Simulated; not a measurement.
Here is the system:

YbAs:
```
YbAs
1.0
    0.00000     2.90229     2.90229
    2.90229     0.00000     2.90229
    2.90229     2.90229     0.00000
Yb As
1 1
Direct
  0.00000   0.00000   0.00000
  0.50000   0.50000   0.50000
```

This is the PBE-relaxed structure.

### Question
All from plane-wave PAW PBE, unless another level is named. Predict the electronic character.

### Answer
metallic (no gap).

### Question
What about the formation energy from the elements (no fitted shifts)?

### Answer
-109 kJ/mol of atoms.

### Question
And the density of states at the Fermi level?

### Answer
1.6 states/eV per atom (mean over ±0.08 eV).

Space group Fm-3m (rock salt). The workflow started from an entry of the Crystallography Open Database (COD). Whether it is the stable phase at ambient conditions was not checked. The cell was relaxed with PBE under the symmetry of its start; its stability against distortions is not shown here. The workflow began spin-polarised and lost its moments, so all values are for a non-magnetic state. Real YbAs has trivalent Yb with local 4f moments, which this state misses; the density of states at the Fermi level and the formation energy depend on that. The 4f shell is in the valence. No Hubbard U is applied. The references are the lowest solids computed at this level, not always the standard phases. Scalar-relativistic: spin–orbit coupling is off unless named, which matters more the heavier the elements.

Potentials: the later of the program's two PAW sets.
